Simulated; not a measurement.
## SrSi$_{2}$Pd$_{2}$: vacancy hop by nudged elastic band

Input:

```yaml
crystal:
  lattice:
    - [0.0, 8.701258, -4.4e-07]
    - [8.701258, 0.0, -4.4e-07]
    - [2.17531425, 2.17531425, -4.98454922]
  atoms:
    - { symbol: Si, position: [0.18386554, 0.18751346, 0.24990448] }
    - { symbol: Si, position: [0.31182506, 0.31573153, 0.74783142] }
    - { symbol: Sr, position: [-0.00092166, -0.00133336, 0.00184285] }
    - { symbol: Pd, position: [0.37593613, 0.12350769, 0.50513553] }
    - { symbol: Pd, position: [0.12530446, 0.374633, 0.49818285] }
    - { symbol: Si, position: [0.19316485, 0.68920924, 0.24641867] }
    - { symbol: Si, position: [0.30985844, 0.81240353, 0.75252505] }
    - { symbol: Sr, position: [-0.00010621, 0.50123965, 0.00222648] }
    - { symbol: Pd, position: [0.12486058, 0.87601572, 0.4971976] }
    - { symbol: Si, position: [0.68903342, 0.19171439, 0.24526359] }
    - { symbol: Si, position: [0.80786324, 0.31242638, 0.75002112] }
    - { symbol: Sr, position: [0.49845682, -0.00134803, 0.002101] }
    - { symbol: Pd, position: [0.87518281, 0.12159722, 0.50801902] }
    - { symbol: Pd, position: [0.62607677, 0.36955518, 0.49896936] }
    - { symbol: Si, position: [0.68735218, 0.68344411, 0.25256076] }
    - { symbol: Si, position: [0.8083607, 0.80982815, 0.75544808] }
    - { symbol: Sr, position: [0.49282969, 0.50009561, 0.00582142] }
    - { symbol: Pd, position: [0.87373254, 0.62265879, 0.50580471] }
    - { symbol: Pd, position: [0.62726569, 0.87873339, 0.49823243] }
kpoints:
  mp_grid: { grid: [2, 2, 3] }
magnetization:
  spin_polarized: false
scf:
  occupations: { method: cold, width: 0.15 }
hamiltonian:
  pseudopotentials: { kind: paw }
  xc: pbe
basis:
  ecutwfc: 420
neb:
  images: 3
  relax_end_points: true
  climbing: true
  f_tol: 0.05
  max_iterations: 40
  order_check: false
  final_atoms:
    - { symbol: Si, position: [0.18386554, 0.18751346, 0.24990448] }
    - { symbol: Si, position: [0.31182506, 0.31573153, 0.74783142] }
    - { symbol: Sr, position: [-0.00092166, -0.00133336, 0.00184285] }
    - { symbol: Pd, position: [0.37593613, 0.12350769, 0.50513553] }
    - { symbol: Pd, position: [0.37809402, 0.62809788, 0.50243464] }
    - { symbol: Si, position: [0.19316485, 0.68920924, 0.24641867] }
    - { symbol: Si, position: [0.30985844, 0.81240353, 0.75252505] }
    - { symbol: Sr, position: [-0.00010621, 0.50123965, 0.00222648] }
    - { symbol: Pd, position: [0.12486058, 0.87601572, 0.4971976] }
    - { symbol: Si, position: [0.68903342, 0.19171439, 0.24526359] }
    - { symbol: Si, position: [0.80786324, 0.31242638, 0.75002112] }
    - { symbol: Sr, position: [0.49845682, -0.00134803, 0.002101] }
    - { symbol: Pd, position: [0.87518281, 0.12159722, 0.50801902] }
    - { symbol: Pd, position: [0.62607677, 0.36955518, 0.49896936] }
    - { symbol: Si, position: [0.68735218, 0.68344411, 0.25256076] }
    - { symbol: Si, position: [0.8083607, 0.80982815, 0.75544808] }
    - { symbol: Sr, position: [0.49282969, 0.50009561, 0.00582142] }
    - { symbol: Pd, position: [0.87373254, 0.62265879, 0.50580471] }
    - { symbol: Pd, position: [0.62726569, 0.87873339, 0.49823243] }
```

Run with:

```bash
dft run input.yaml --threads 4 --pin off --max-ram 8192MiB --backend cpu --events-out ev --progress --plain --runs-dir out
```

Origin of the cell: a database entry, scaled a little.

The cell is 2×2×1 cells of SrSi2Pd2 with one Pd taken out; atom 5 (Pd) hops into the empty site, 3.13 Å away before the end points are relaxed. All atoms were shaken by about 0.02 Å first.

Output (shortened):

```
SCF iter   1: F=—  HF=-68085.852737 eV  Δρ=3.30e-3  dr2=5.82e-2  defer=1
SCF iter   2: F=—  HF=-68085.860626 eV  S|Δr|=    0.00e0  Δρ=1.57e-3  dr2=1.61e-2  defer=1
SCF iter   3: F=—  HF=-68085.859517 eV  S|Δr|=    0.00e0  Δρ=7.10e-4  dr2=5.25e-3  defer=1
[… 2 lines left out …]
SCF iter   6: F=—  HF=-68085.859063 eV  S|Δr|=    0.00e0  Δρ=3.24e-5  dr2=6.89e-6  defer=1
SCF iter   7: F=—  HF=-68085.859062 eV  S|Δr|=    0.00e0  Δρ=1.19e-5  dr2=9.22e-7  defer=1
SCF iter   8: F=-68085.859062 eV  HF=-68085.859062 eV  S|Δr|=    0.00e0  Δρ=3.05e-6  dr2=6.67e-8
NEB iter   1: max|band force component| = 5.063e0 eV/Å  barrier→ = 4.0766 eV  barrier← = 4.0766 eV  Δτ_max = 0.2000 Å  (44 SCF iters)
NEB iter   2: max|band force component| = 1.704e0 eV/Å  barrier→ = 1.8371 eV  barrier← = 1.8372 eV  Δτ_max = 0.1075 Å  (27 SCF iters)
NEB iter   3: max|band force component| = 6.868e-1 eV/Å  barrier→ = 1.4279 eV  barrier← = 1.4279 eV  Δτ_max = 0.0725 Å  (27 SCF iters)
NEB iter   4: max|band force component| = 1.698e-1 eV/Å  barrier→ = 1.3374 eV  barrier← = 1.3374 eV  CI = image 2  Δτ_max = 0.0258 Å  (24 SCF iters)
NEB iter   5: max|band force component| = 4.476e-2 eV/Å  barrier→ = 1.3290 eV  barrier← = 1.3290 eV  CI = image 2  Δτ_max = 0.0121 Å  (22 SCF iters)
NEB iter   6: max|band force component| = 5.436e-2 eV/Å  barrier→ = 1.3281 eV  barrier← = 1.3281 eV  CI = image 2  Δτ_max = 0.0142 Å  (7 SCF iters)
NEB iter   7: max|band force component| = 3.041e-2 eV/Å  barrier→ = 1.3276 eV  barrier← = 1.3277 eV  CI = image 2  Δτ_max = 0.0000 Å  (21 SCF iters)
--- NEB band (5 images, 7 band iterations, 172 SCF iterations, 88 more in tests of the images' electronic states and relaxations of end points) ---
  forward barrier  = 1.327643 eV
  backward barrier = 1.327666 eV
  lagrangian_above_aufbau_ev (what the smearing adds, to first order; not taken off the barriers): saddle image +0.001894 eV, end points -0.015982 and -0.015970 eV
  climbing image's point = of an order that was not read
  energies are F+E_penalty+E_count in eV, relative to image 0
  image     s (Å)  Δ vs image 0  max|band force component| (eV/Å)
      0    0.0000      0.000000                                 —
      1    0.8878      0.607343                          3.041e-2
  *   2    1.7755      1.327643                          2.379e-2
      3    2.6633      0.607120                          3.039e-2
      4    3.5513     -0.000023                                 —
```

The converged band:

```csv
image,path over all atoms (Å),ΔF (eV),Pd x,y,z (Å)
0,0.00,0.000,4.31,2.14,-2.49
1,0.89,0.607,4.84,2.66,-2.51
2,1.78,1.328,5.44,3.26,-2.50
3,2.66,0.607,6.04,3.86,-2.49
4,3.55,0.000,6.57,4.38,-2.51
```

Highest image (2), forces in eV/Å:

```xyz
19
Lattice="0.000 8.701 0.000 8.701 0.000 0.000 2.175 2.175 -4.985" Properties=species:S:1:pos:R:3:forces:R:3 pbc="T T T" image=2
Si    2.143    2.171   -1.421   -0.004    0.002    0.001
Si    4.187    4.584   -4.005    0.010   -0.024    0.019
Sr    0.141   -0.044    0.121    0.001    0.000   -0.001
Pd    2.232    4.373   -2.502    0.004   -0.005   -0.009
Pd    5.439    3.260   -2.499    0.000    0.000    0.000
Si    6.691    1.935   -0.993   -0.010    0.024   -0.019
Si    8.735    4.348   -3.577    0.004   -0.003   -0.001
Sr    4.314    0.070   -0.099    0.001    0.002   -0.003
Pd    8.645    2.146   -2.496   -0.004    0.006    0.009
Si    2.206    6.519   -1.219    0.000   -0.001    0.003
Si    4.353    8.669   -3.680   -0.001   -0.001   -0.002
Sr   -0.141    4.388   -0.134   -0.001    0.000    0.001
Pd    2.119    8.642   -2.520    0.009    0.011    0.000
Pd    4.348    6.527   -2.516    0.006    0.015    0.000
Si    6.524    6.552   -1.318    0.001    0.002    0.002
Si    8.671    8.702   -3.779    0.000    0.001   -0.003
Sr    4.387    4.274    0.086   -0.001   -0.002    0.003
Pd    6.529    8.694   -2.482   -0.006   -0.015    0.000
Pd    8.759    6.578   -2.478   -0.008   -0.011    0.000
```

Barrier of this path: 1.33 eV forwards, 1.33 eV backwards, after 7 band iterations.

Caveats: the k mesh is coarse if the cell is a metal; a small cell with a neutral vacancy and no spin, whose shape can make like sites unlike; the cell is held at a rescaled volume, and strain moves barriers; the hop was drawn among near neighbours and need not be the easiest path; few images and a loose tolerance, and neither the top nor the ends were tested for their order.

The run took 5.5 min on 4 threads of Arm Neoverse V2 (shared host), peak memory 2.1 GiB, from the program's own first density.
